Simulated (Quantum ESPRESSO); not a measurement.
Quadrupole interaction in Li$_{2}$CO$_{3}$

```
Li2CO3
1.0
    4.14111    -2.48451     0.00000
    4.14111     2.48451     0.00000
   -2.44682     0.00000     5.56190
Li C O
4 2 6
Cartesian
  3.71871  -0.26554   4.65748
  2.11669   0.26554   0.90442
  0.89328  -0.26554   3.68537
  4.94212   0.26554   1.87653
  3.52940  -2.15556   1.39048
  2.30599   2.15556   4.17143
  3.52941  -0.87857   1.39048
  2.30599   0.87857   4.17143
  0.45232  -0.32274   1.74777
  5.38308   0.32274   3.81413
  6.60649  -0.32274   1.03318
 -0.77109   0.32274   4.52872
```
The geometry is a computed Materials Project entry, not a measured one. It is Li2CO3 in C2/c; whether this form has been observed was not checked. Stability against distortions was not tested.

Convention: |Vzz| is the largest principal value, η_Q = (Vxx − Vyy)/Vzz, |C_Q| = |eQVzz/h|. Cores are frozen. Against all-electron runs on small test molecules, this scheme's |Vzz| missed by +9 % on C, −2 to +6 % on O. Where η passes 0.9 the sign of Vzz means little.

Quadrupole moments taken as inputs (sizes, barn, from the tables of PySCF and pymatgen): ⁷Li 0.0401, ¹⁷O 0.0256.

Question: What do the calculations give at each independent site (field gradients by the PAW reconstruction of the field gradient on a scalar-relativistic PBE ground state (a modified build of Quantum ESPRESSO, JTH datasets), 22.5 Ha, k-mesh 6×6×4 through Γ)?

Answer: 
| site | site symmetry | Vzz (10²¹ V/m²) | η_Q | ∣C_Q∣ (MHz) |
|---|---|---|---|---|
| Li (atoms 1, 2, 3, 4) | 1 | under 0.2 | – | under 0.19 (⁷Li) |
| C (atoms 5, 6) | 2 | 3.64 | 0.13 | – |
| O1 (atoms 7, 8) | 2 | -12.13 | 0.94 | 7.51 (¹⁷O) |
| O2 (atoms 9, 10, 11, 12) | 1 | 12.51 | 0.89 | 7.74 (¹⁷O) |
